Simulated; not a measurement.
hypothetical SiGe (space group P-6m2)

```
CELL_PARAMETERS angstrom
      3.66415     0.00000     0.00000
     -1.83207     3.17324     0.00000
      0.00000     0.00000     6.37235
ATOMIC_POSITIONS crystal
  Ge 0.00000 0.00000 0.00000
  Ge 0.00000 0.00000 0.50000
  Si 0.66667 0.33333 0.25000
  Si 0.66667 0.33333 0.75000
```

The atoms are displaced by Q × the pattern below (from a DFPT mode at A = (0.0, 0.0, 0.5), largest move 1; Q in Å), at fixed cell. It is one choice among 2 degenerate patterns. (q is in reciprocal vectors of the primitive cell; the cell shown is doubled to hold the pattern.)

| atom | x | y | z |
|---|---|---|---|
| Si3 | 0.000 | 1.000 | 0.000 |
| Si4 | 0.000 | -1.000 | 0.000 |

Atoms not listed stay in place.

These are PBE (plane waves to 420 eV, PAW, scalar-relativistic) values and carry that method's errors. k mesh 15×15×8 (Γ-centred), Fermi-Dirac smearing 0.05 eV. Energies are smeared free energies. With partly filled bands, energies and forces of such displacements shift with the k mesh and the smearing. SiGe was placed on the given prototype; in this space group it isn't among the measured cells at hand, so it is a hypothetical phase, unless it forms under other conditions. SiGe was relaxed with its symmetry unable to fall. ΔE is measured from the undisplaced structure.

Question: Predict the ΔE (eV/cell) at Q (Å) = -0.233, -0.187, -0.140, -0.047, 0.187, 0.233.

Answer: 
| Q (Å) | ΔE (eV/cell) |
|---|---|
| -0.233 | 0.129 |
| -0.187 | 0.082 |
| -0.140 | 0.045 |
| -0.047 | 0.005 |
| 0.187 | 0.082 |
| 0.233 | 0.129 |

(For displaced atoms, the force is minus the slope of the energy, and its curvature is a force constant, which sets phonon frequencies.)
